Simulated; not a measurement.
Input:

Input:
```yaml
crystal:
  lattice:
    - [-1.3927357317, 1.3927357317, 1.3927357317]
    - [1.3927357317, -1.3927357317, 1.3927357317]
    - [1.3927357317, 1.3927357317, -1.3927357317]
  atoms:
    - { symbol: Fe, position: [0.0, 0.0, 0.0], spin: 2.14 }
kpoints:
  mp_grid: { grid: [20, 20, 20] }
  band_path:
    path:
      - [[0.0, 0.0, 0.0], [0.5, -0.5, 0.5], [0.0, 0.0, 0.5], [0.0, 0.0, 0.0], [0.25, 0.25, 0.25], [0.5, -0.5, 0.5]]  # Γ-H-N-Γ-P-H
      - [[0.25, 0.25, 0.25], [0.0, 0.0, 0.5]]  # P-N
    npoints: 18
basis: { xc_grid: 2 }
hamiltonian:
  xc: pbesol
  pseudopotentials: { paw: { folder: ./paw }, kind: paw }
magnetization: { spin_polarized: true }
scf:
  n_extra_bands: 10
  convergence: { dr2_threshold: 0.0000000001 }
  occupations: { method: gaussian, width: 0.1 }
checkpoint: { write: metal.run }
output:
  forces: true
  stress: true
  eigenvalues: true
  cutoff_correction: 700 eV
  dos:
    e_range: [-15.0, 12.0]
    de: 0.05
    nscf_kmesh: { grid: [31, 31, 31] }
    projected: { site_lists: { cell: [Fe] } }
```

Output (shortened):

```
Pseudopotential: Fe, paw, valence charge 16
Functional definition: PBEsol
Crystal: 1 atoms, lattice volume = 10.806 Å³
Basis set: ecut = 420 eV, 201 PW (Γ), exchange–correlation on 36×36×36 points (8 copies of the dense FFT grid, shifted against one another)
Bands: 18, of which v1, the nominal top of the filled ones, is band 8 counted from 1 (7 counted from 0)
Symmetry: 48 space group operations
Space group: Im-3m (ITA 229), of the structure as read, at distance tolerance 2.2e-5 Å
k-points: 256 of 8000
Starting moments: Σ|m| = 2.14 μB on 1 of 1 site
SCF iter   1: F=—  HF=-4449.103838 eV  |F-HF|=—  |Δ(HF+E_count)|=         —  Δρ=1.05e-1 (↑7.71e-2 ↓1.05e-1)  dr2=2.34e0  dr2_m=7.31e-2  M=1.990 μB ∫|m|=2.008 μB  β_m=0.30  ethr=3.10e-3  ⟨swp⟩=5.1  Hψ=44349  notcnv=0  defer=381
Mixer restart at iter 1: flushing history
preconditioner: auto → none
SCF iter   2: F=—  HF=-4448.112247 eV  |F-HF|=—  |Δ(HF+E_count)|=   9.92e-1  Δρ=6.20e-2 (↑6.20e-2 ↓2.91e-2)  dr2=8.96e-2  dr2_m=1.90e-1  M=2.151 μB ∫|m|=2.202 μB  β_m=0.28  ethr=3.10e-3  ⟨swp⟩=3.6  Hψ=21340  notcnv=0  defer=1989
SCF iter   3: F=—  HF=-4448.359579 eV  |F-HF|=—  |Δ(HF+E_count)|=   2.47e-1  Δρ=3.11e-2 (↑3.11e-2 ↓2.70e-2)  dr2=4.74e-3  dr2_m=8.03e-2  M=2.106 μB ∫|m|=2.159 μB  β_m=0.60  ethr=5.60e-4  ⟨swp⟩=3.1  Hψ=17026  notcnv=0  defer=1983
SCF iter   4: F=—  HF=-4448.818021 eV  |F-HF|=—  |Δ(HF+E_count)|=   4.58e-1  Δρ=1.65e-2 (↑1.65e-2 ↓3.01e-3)  dr2=2.61e-2  dr2_m=5.97e-3  M=2.099 μB ∫|m|=2.173 μB  β_m=0.80  ethr=2.96e-5  ⟨swp⟩=2.4  Hψ=17181  notcnv=0  defer=1983
SCF iter   5: F=—  HF=-4448.855562 eV  |F-HF|=—  |Δ(HF+E_count)|=   3.75e-2  Δρ=3.06e-3 (↑1.91e-3 ↓3.06e-3)  dr2=1.63e-3  dr2_m=5.99e-5  M=2.086 μB ∫|m|=2.168 μB  β_m=0.74  ethr=2.96e-5  ⟨swp⟩=2.4  Hψ=16723  notcnv=0  defer=1976
SCF iter   6: F=—  HF=-4448.855090 eV  |F-HF|=—  |Δ(HF+E_count)|=   4.72e-4  Δρ=3.85e-4 (↑2.38e-4 ↓3.85e-4)  dr2=7.53e-6  dr2_m=7.93e-6  M=2.082 μB ∫|m|=2.163 μB  β_m=0.87  ethr=1.02e-5  ⟨swp⟩=1.0  Hψ=10627  notcnv=0  defer=1965
SCF iter   7: F=—  HF=-4448.855105 eV  |F-HF|=—  |Δ(HF+E_count)|=   1.57e-5  Δρ=5.23e-5 (↑5.23e-5 ↓2.30e-5)  dr2=7.34e-8  dr2_m=1.30e-7  M=2.081 μB ∫|m|=2.163 μB  β_m=0.85  ethr=4.71e-8  ⟨swp⟩=2.2  Hψ=12756  notcnv=0  defer=1965
SCF iter   8: F=—  HF=-4448.855105 eV  |F-HF|=—  |Δ(HF+E_count)|=   1.19e-7  Δρ=8.64e-6 (↑3.93e-6 ↓8.64e-6)  dr2=2.60e-9  dr2_m=3.48e-9  M=2.081 μB ∫|m|=2.163 μB  β_m=0.93  ethr=4.59e-10  ⟨swp⟩=2.5  Hψ=12725  notcnv=0  defer=1965
SCF iter  11: F=-4448.855105 eV  HF=-4448.855105 eV  |F-HF|=0.00e0  |Δ(HF+E_count)|=  1.82e-12  Δρ=1.39e-8 (↑1.39e-8 ↓1.13e-8)  dr2=7.40e-16  dr2_m=1.47e-14  M=2.081 μB ∫|m|=2.163 μB  ethr=1.00e-12  ⟨swp⟩=6.7  Hψ=39086  notcnv=0
SCF 1 converged in 11 iterations: F = -4448.855105 eV  dr2 = 7.40e-16
NSCF: frozen V_eff on 110 k-points
NSCF: frozen V_eff on 816 k-points
SCF converged after 11 iterations
Magnetization: 2.0813 μB (9.0407 up, 6.9593 down)
Absolute magnetization: 2.1629 μB (∫|ρ↑−ρ↓|, with the PAW one-centre terms)
Spin contamination: 0.0275 ħ² per cell (⟨S²⟩ above its minimum at these occupations)
Per-site moments (μB) at R_I (Å): [(2.1061445548936115, 0.9950692326386692)]
Free energy (F): -4448.855105 eV
Harris-Foulkes:  -4448.855105 eV  (|F-HF|=0.00e0)
Internal energy: -4448.851234 eV  (E = F + TS)
E sigma→0 (E₀):  -4448.853170 eV
Entropy (-TS):   -0.003871 eV (-3.871 meV/atom)
Estimated correction to a cutoff of 700 eV: -0.004295 eV
Fermi energy:    19.441053 eV
--- Per-component energies (eV) ---
  E_band       = -197.911058
  E_kinetic    = 332.109972
  E_local      = -2050.818376  (includes V_loc(G=0)·N_el)
  E_nonlocal   = 290.265200
  E_hartree    = 848.288735
  E_xc         = -110.614616
  E_vxc        = -142.704150  (∫ρ·V_xc dr)
  E_paw        = -1350.168943  (= ΣΔE_a)
  E_vpaw       = -323.340192  (= ΣTr[D̂ρ^β])
  E_aug_tail   = -0.000981  (compensation charges beyond the density's cutoff)
  E_ewald      = -2408.091427
  E_core_change = 0.179202  (= ΣΔE_core)
  E_smearing   = -0.003871  (= −TS)
  E_closure    = 0.000000  (closes the sum)
  Σ components = -4448.855105   (vs F -4448.855105, Δ=0.00e0)
  [band-id]    e_kinetic+e_local+e_nonlocal+2·e_hartree+e_vxc+e_vpaw+e_augmentation_tail = -197.911058   (vs E_band -197.911058, Δ=1.61e-7)
--- Forces (eV/Å), atoms counted from 1 ---
  atom   1  Fe     0.00000000     0.00000000     0.00000000
  max |Σ_I F_I| component: 0.0 eV/Å
--- Stress (GPa, compression-positive) ---
        0.025708       0.000000       0.000000
        0.000000       0.025708       0.000000
        0.000000       0.000000       0.025708
  P = ⅓ Tr σ = 0.0257 GPa (0.257 kbar)
--- Band table (eV; the first three rows and the last of 512) ---
  k-point 0 ↑: bands = ["-68.4013", "-34.2807", "-34.2807", "-34.2807", "10.5191", "17.0177", "17.0177", "17.0177", "18.3864", "18.3864", "44.1221", "44.1221", "44.1221", "49.9323", "49.9323", "52.5042", "52.5042", "52.5042"]
  k-point 1 ↑: bands = ["-68.3989", "-34.2932", "-34.2848", "-34.2807", "10.6275", "16.9862", "17.0153", "17.0786", "18.3538", "18.3890", "43.5337", "44.0090", "44.0908", "49.4959", "50.2860", "51.0715", "51.2723", "52.7376"]
  k-point 2 ↑: bands = ["-68.3918", "-34.3293", "-34.2966", "-34.2807", "10.9473", "16.8954", "16.9999", "17.2577", "18.2740", "18.3971", "42.0631", "43.5905", "44.0075", "48.9730", "49.2739", "49.6680", "51.4703", "53.4228"]
  k-point 255 ↓: bands = ["-65.7433", "-32.2323", "-32.2323", "-32.2323", "15.9482", "15.9482", "21.7538", "21.7538", "21.7538", "29.8597", "29.8597", "29.8597", "36.6854", "36.6854", "42.1459", "58.2805", "68.9400", "68.9400"]
```

Cost: around 28 core-seconds (rough) on shared cores.

Symmetry was held in the PBEsol relaxation. Spin order of the final state: ferromagnetic, chosen from 3 collinear starts compared on coarse meshes (ties went to the first, and starts can fall back to one state), not a proven ground state. Textbook magnetic order: ferromagnetic.

Potentials: the earlier of the program's two PAW sets. The files were generated under PBE; for other functionals the program regenerates the frozen cores, and for LDA and PBEsol the local potential too.

The program is a plane-wave DFT code.
